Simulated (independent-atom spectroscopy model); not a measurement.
## Photoelectron survey of Cs₂KYCl₆

Material: Cs₂KYCl₆, density 2.752 g/cm³ (from a DFT-relaxed cell). Simulated survey. Each area is atoms × Dirac-Hartree-Slater cross section × dipole angular factor (unpolarised light) × TPP-2M mean free path, with flat transmission and tabulated elemental binding energies, so there are no chemical shifts. The TPP-2M gap parameter is set to 0, which shortens the paths if the solid is an insulator. Listed are full shells bound by more than 14 eV, with kinetic energy above 150 eV and area above 1 % of the strongest (a doublet is listed only if both partners pass the cuts on binding and kinetic energy, and then whole if its stronger partner passes 1 %); Auger lines and the 2s levels of N, O and F are left out, and shallow levels are bands in real solids.

Conditions: photon energy 1253.6 eV, 45° between source and analyser.

```tsv
binding energy (eV)	assignment	relative intensity
18.0	Cl 3s	3.5
18.3	K 3p	1.5
22.7	Cs 5s	1.1
23.1	Y 4p3/2	2.0
24.4	Y 4p1/2	1.0
77.5	Cs 4d5/2	22.5
79.8	Cs 4d3/2	15.5
155.8	Y 3d5/2	13.8
157.7	Y 3d3/2	9.4
161.3	Cs 4p3/2	14.8
172.4	Cs 4p1/2	7.1
200.0	Cl 2p3/2	33.5
202.0	Cl 2p1/2	17.1
232.3	Cs 4s	5.6
270.0	Cl 2s	27.4
294.6	K 2p3/2	8.8
297.3	K 2p1/2	4.5
298.8	Y 3p3/2	13.0
310.6	Y 3p1/2	6.6
378.6	K 2s	5.6
392.0	Y 3s	4.5
726.6	Cs 3d5/2	100.0
740.5	Cs 3d3/2	67.8
1003.0	Cs 3p3/2	23.8
1071.0	Cs 3p1/2	8.9
```
